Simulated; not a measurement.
**NaTl-type CmMn**

The computed numbers are results of PBEsol, scalar-relativistic (collinear spin) in a plane-wave PAW code at 420 eV, 8×8×8 k-mesh, Gaussian smearing of 0.05 eV. The datasets are the program's generated set soft_2.

```
Cm Mn
1.0
     0.00000    3.40899    3.40899
     3.40899    0.00000    3.40899
     3.40899    3.40899    0.00000
Cm Mn
2 2
Direct
  0.75000 0.75000 0.75000
  0.50000 0.50000 0.50000
  0.00000 0.00000 0.00000
  0.25000 0.25000 0.25000
```

The cell came from substitution into a structure type; no database entry of this phase was matched, which doesn't show that none exists.

Magnetic state: ferrimagnetic, site spin moments Cm 6.55; Mn -3.55 μB.

The pressure at this geometry is -3.2 GPa.

**Question.** Which orbitals carry the states at the Fermi level, and how many states are there?

**Answer.** Within 0.1 eV of it: Mn 3d 46 %, Cm 6d 33 %, Cm 5f 18 % (shares among the projected shells; no valence p shell of Mn is among them; no valence p shell of Cm is among them). The density of states at the Fermi level is about 4.6 states/eV per cell, averaged over 0.3 eV.

Density of states (tetrahedra, averaged over 0.5 eV; states/eV per cell of 4 atoms; energy in eV from the Fermi level; projections on Löwdin-orthogonalised atomic orbitals, summed over sites):

```csv
E,total,Cm 5f up,Cm 5f down,Mn 3d down,Mn 3d up,Cm 6d up
-5.60,0.2,0.0,0.0,0.0,0.0,0.0
-5.10,0.3,0.0,0.0,0.0,0.0,0.0
-4.60,0.5,0.0,0.0,0.0,0.0,0.0
-4.10,0.9,0.0,0.0,0.1,0.0,0.1
-3.60,3.3,0.2,0.0,0.9,0.0,0.4
-3.10,12.7,6.9,0.1,3.3,0.2,1.0
-2.60,18.8,11.2,0.1,5.3,0.4,0.8
-2.10,12.9,7.8,0.1,3.3,0.3,0.7
-1.60,7.4,0.6,0.1,4.6,0.3,0.8
-1.10,2.6,0.2,0.1,0.4,0.5,0.7
-0.60,4.3,0.2,0.5,0.4,0.7,0.8
-0.10,5.2,0.2,0.7,0.1,2.0,1.2
0.40,7.8,0.2,2.4,0.1,3.5,0.9
0.90,12.8,0.1,8.2,0.3,2.4,0.7
1.40,15.1,0.0,11.7,0.4,1.5,0.4
1.90,6.9,0.0,2.2,0.1,3.4,0.4
2.40,1.3,0.0,0.3,0.1,0.2,0.2
2.90,5.9,0.0,0.5,0.2,1.4,1.2
3.40,5.1,0.0,0.3,0.1,1.3,1.4
3.90,3.0,0.0,0.1,0.1,0.5,0.8
4.40,2.4,0.0,0.1,0.0,0.3,0.8
4.90,2.0,0.0,0.1,0.0,0.2,0.6
```

Without a U the 5f levels of Cm lie too near the Fermi level, so their share of the states there, and what hangs on it, is overstated. Scalar-relativistic only: spin–orbit splittings of the heavy atoms' levels are missing. The run wasn't fully tested for a lower electronic state. Site moments are of spin, integrated over atomic spheres. The antiparallel order was set by the start and isn't a prediction.

Run time: the run behind this (4 atoms in its input, 2 SCF iterations) needed 21 s on 4 threads (processor not recorded). The program was a development build.
